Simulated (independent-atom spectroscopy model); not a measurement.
Peak areas are calculated for a homogeneous solid (computed cross sections, dipole angular factors, TPP-2M paths, tabulated binding energies of the elements, no chemical shifts). The TPP-2M gap parameter is set to 0, which shortens the paths if the solid is an insulator. At this photon energy non-dipole terms are ignored and TPP-2M is extrapolated. Listed are full shells bound by more than 14 eV, with kinetic energy above 150 eV and area above 1 % of the strongest (a doublet is listed only if both partners pass the cuts on binding and kinetic energy, and then whole if its stronger partner passes 1 %); Auger lines and the 2s levels of N, O and F are left out, and shallow levels are bands in real solids. Conditions: photon energy 2984.3 eV, 54.7° between source and analyser; density 5.778 g/cm³.

Q: Every element of the compound shows at least one peak. Which elements are present, and in what ratio?

| binding energy (eV) | relative intensity |
| --- | --- |
| 17.0 | 1.3 |
| 27.0 | 0.56 |
| 27.0 | 1.7 |
| 69.0 | 4.9 |
| 70.0 | 3.4 |
| 94.0 | 16.7 |
| 182.0 | 20.0 |
| 187.0 | 7.3 |
| 189.0 | 10.7 |
| 232.0 | 2.9 |
| 257.0 | 13.3 |
| 310.0 | 2.6 |
| 360.0 | 30.8 |
| 371.0 | 24.6 |
| 532.0 | 3.9 |
| 708.0 | 44.2 |
| 743.0 | 30.9 |
| 1007.0 | 22.8 |
| 1224.0 | 7.6 |
| 1387.0 | 5.9 |
| 1550.0 | 100.0 |
| 1596.0 | 51.8 |
| 1782.0 | 39.3 |

In this model the signal per atom, relative to the largest, is 1.00 for the peak at 708.0, 0.754 for the peak at 1550.0, 0.0889 for the peak at 532.0.

A: PaBr₃O. Assignments: 17.0 Pa 6p3/2, 27.0 Pa 6p1/2, 27.0 Br 4s, 69.0 Br 3d5/2, 70.0 Br 3d3/2, 94.0 Pa 5d, 182.0 Br 3p3/2, 187.0 Pa 5p3/2, 189.0 Br 3p1/2, 232.0 Pa 5p1/2, 257.0 Br 3s, 310.0 Pa 5s, 360.0 Pa 4f7/2, 371.0 Pa 4f5/2, 532.0 O 1s, 708.0 Pa 4d5/2, 743.0 Pa 4d3/2, 1007.0 Pa 4p3/2, 1224.0 Pa 4p1/2, 1387.0 Pa 4s, 1550.0 Br 2p3/2, 1596.0 Br 2p1/2, 1782.0 Br 2s. Intensity over signal per atom gives Pa 44.2/1.00 ≈ 44, Br 100.0/0.754 ≈ 130, O 3.9/0.0889 ≈ 44, in the ratio 1 : 3 : 1.
